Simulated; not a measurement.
Li2Se:
```
CELL_PARAMETERS angstrom
      0.00000     3.00311     3.00311
      3.00311     0.00000     3.00311
      3.00311     3.00311     0.00000
ATOMIC_POSITIONS crystal
  Li 0.25000 0.25000 0.25000
  Li 0.75000 0.75000 0.75000
  Se 0.00000 0.00000 0.00000
```

Relaxed with PBE. Special points in fractions of this cell's reciprocal vectors: Γ (0.000, 0.000, 0.000); X (0.500, 0.000, 0.500); U (0.625, 0.250, 0.625); K (0.375, 0.375, 0.750); L (0.500, 0.500, 0.500); W (0.500, 0.250, 0.750).

Q: List the band energies nearest the valence-band maximum at these points for the unnamed program at the PBE with spin–orbit coupling level (PAW).

A: In eV from the valence-band maximum; about four levels below and three above (degenerate sets whole), none deeper than 8.9 eV; points with the same levels are listed once.

```tsv
k	below	above
Γ	0.00 0.00 0.00 0.00	3.25 3.25 5.50 5.50 5.50 5.50
X	-1.64 -1.64 -1.47 -1.47	2.85 2.85 6.04 6.04
U	-2.12 -2.12 -1.28 -1.28	3.98 3.98 7.11 7.11
L	-0.76 -0.76 -0.54 -0.54	4.97 4.97 5.84 5.84
W	-1.94 -1.94 -1.83 -1.83	5.03 5.03 6.26 6.26
```

Space group Fm-3m (anti-fluorite). Symmetry was held in the PBE relaxation.

Potentials: the later of the program's two PAW sets.
